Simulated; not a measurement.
**La3In and La3Hf: one element swapped**

```
In La
1.0
     5.03967    0.00000    0.00000
     0.00000    5.03967    0.00000
     0.00000    0.00000    5.03967
In La
1 3
Direct
  0.00000 0.00000 0.00000
  0.00000 0.50000 0.50000
  0.50000 0.00000 0.50000
  0.50000 0.50000 0.00000
```

All energies were calculated with an electronic-structure code (PBE; 420 eV; 7×7×7 Γ-centred mesh; fermi-dirac occupations of width 0.100 eV). Spin: none. Single points at fixed atoms.

Now every In is replaced by Hf on the same fractional sites, and the cell goes from 32.00 to 30.58 Å³ an atom (a = 4.964 Å, b = 4.964 Å, c = 4.964 Å, α = 90.00°, β = 90.00°, γ = 90.00°; 7×7×7 Γ-centred mesh, methfessel-paxton occupations of width 0.034 eV).

Task: Give the results for both cells and read them.

Result: The runs give:

```csv
quantity,La3In,La3Hf
pressure (GPa),1.0,2.1
formation energy (eV/atom),-0.304,0.204
```

Mean Bader charges in e: In -1.40 becomes Hf -0.67; La +0.47 → +0.22. Hf is less electronegative than In (Pauling 1.30 against 1.78); its site ends 0.73 e more positive, though valence and size count here beside electronegativity; the La atoms balance it. Neither shows a clear gap on its mesh. At these unrelaxed cells the formation energy of La3In is the lower, by 0.51 eV an atom.

Origins: La3In, a known structure type with other elements put in, at an estimated volume; La3Hf, a known structure type with other elements put in, at an estimated volume. An invented cell need not be a known compound.

Caveats: atoms and cells are not relaxed; pressure is positive in compression; a dash marks a value that doesn't apply or isn't given.

Timing: of two timed runs behind this (inputs of 4 atoms), the shorter took 15 s of wall time and the longer 31 s, on one thread (processor not recorded). The program was a development build.
